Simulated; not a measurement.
HgS (rock salt, the high-pressure phase, here at zero pressure)

```
HgS
1.0
    0.00000     2.72576     2.72576
    2.72576     0.00000     2.72576
    2.72576     2.72576     0.00000
S Hg
1 1
Direct
  0.00000   0.00000   0.00000
  0.50000   0.50000   0.50000
```

The slice is a {100} plane (indices of the conventional cell) through the point (0.500, 0.500, 0.500) (fractional), spanned by u = [100] and v = [0 1 -1] in vectors of this cell: u (3.85 Å) and v (3.85 Å, at 90° to u). It covers one period; positions are fractions (u, v).

Level of theory: PBEsol (plane waves to 420 eV, PAW, scalar-relativistic). k mesh 15×15×15. These are valence fields of a PAW run, semicore shells included where kept as valence: close to a nucleus they are smooth pseudo fields. HgS was placed on the rocksalt prototype, which it takes under high pressure; the measured ambient cells at hand have space group No. 152 or 216. HgS was relaxed with its symmetry unable to fall. Spin-orbit coupling is left out, though Hg is heavy.

Task: Sketch the valence electron density on this plane as a map.

Result: 
```tsv
v \ u	0.00	0.15	0.30	0.45	0.60	0.75	0.90
0.90	1.0	0.6	-0.5	-0.9	-0.8	-0.2	0.8
0.75	0.0	-0.3	-0.5	-0.3	-0.3	-0.5	-0.2
0.60	-0.9	-0.7	-0.1	0.0	0.1	-0.3	-0.8
0.45	-1.1	-0.7	-0.1	-0.2	0.0	-0.3	-0.9
0.30	-0.4	-0.5	-0.3	-0.1	-0.1	-0.5	-0.5
0.15	0.8	0.3	-0.5	-0.7	-0.7	-0.3	0.6
0.00	1.2	0.8	-0.4	-1.1	-0.9	0.0	1.0
```

Values: log₁₀ of the valence density in e/Å³. The scale is logarithmic, as a density can span decades between atoms and voids; values under 0.001 e/Å³ are set to 0.001.
